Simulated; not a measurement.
CsCl-type RaSi

Method: LDA, scalar-relativistic; no spin polarisation; PAW, 600 eV, 8×8×8 k-mesh, Gaussian smearing of 0.05 eV; PAW files: the program's generated set soft_2.

```
Ra Si
1.0
     4.03076    0.00000    0.00000
     0.00000    4.03076    0.00000
     0.00000    0.00000    4.03076
Ra Si
1 1
Cartesian
  0.0000 0.0000 0.0000
  2.0154 2.0154 2.0154
```

The start was a prototype's sites filled with these elements, not a measured cell.

At this volume the pressure is -0.77 GPa; it isn't quite the equilibrium of this level of theory.

The cell has space group Pm-3m (read at 0.01 Å). In it the stress is -0.77, -0.77, -0.77, 0.00, 0.00, 0.00 GPa and the largest force component 0.000 eV/Å. Each change below starts from this cell, without further relaxation. Stress is in GPa, positive in compression, in the order xx, yy, zz, yz, xz, xy; energies are counted from the cell above and are free energies with the smearing's entropy, which match forces and stress in a metal.

Problem. What happens when atom 2 (Si) is moved by 0.08 Å along z?

Solution. The energy changes by 7.1 meV per cell, and the force on it along the shift is -0.176 eV/Å (−F/u = 2.21 eV/Å²). Stress: -0.71, -0.71, -0.75, 0.00, 0.00, 0.00.
```tsv
atom	Fx (eV/Å)	Fy	Fz
Ra1	0.000	0.000	0.176
Si2	0.000	0.000	-0.176
```
In a harmonic crystal the energy would rise by −½F·u = ½ × 2.21 × 0.08² eV = 7.1 meV, which matches.

Problem. What stress follows from an engineering strain of 1 % in zz, atoms carried along?

Solution. -1.09, -1.09, -1.03, 0.00, 0.00, 0.00 GPa; the energy changes by 3.7 meV per cell.
The stress across the strain changes more than along it (C12 over C11 with clamped atoms), which a stable cubic crystal can't show: the cell is unstable or the mesh too coarse.
The change of the stress over the strain gives a clamped-atom stiffness of about 27 GPa for this component, a secant value that lies under the elastic constant in tension and over it in compression, by several per cent for each per cent of strain.
In a harmonic crystal the energy would rise by V(½Cε² − σ₀ε), with σ₀ the stress of the unstrained cell, = 3.7 meV, which matches.

Spin–orbit coupling, which matters for such heavy elements, is left out.

Timing: 3 timed runs behind this (LDA single point; inputs of 2 atoms) took 4.4 to 9 s of wall time each, on 4 threads (processor not recorded). The program was a development build.
